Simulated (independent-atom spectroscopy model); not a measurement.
# Ion backscattering of Nd₃RuO₇

Material: Nd₃RuO₇, density 7.05 g/cm³ (from a DFT-relaxed cell). Simulated ion backscattering from a thin film (Rutherford cross sections with L'Ecuyer screening, mean atomic weights, no energy loss or resonances); ideal resolution, and atoms about as light as the ion give no peak.

Conditions: 2 MeV ⁴He ions, scattering angle 120°.

```
energy (keV)  assignment  relative intensity  kinematic factor  cross section (b/sr)
         927           O                 3.9            0.4635                 0.137
        1776          Ru                18.0            0.8879                  4.42
        1840          Nd               100.0            0.9201                  8.19
```
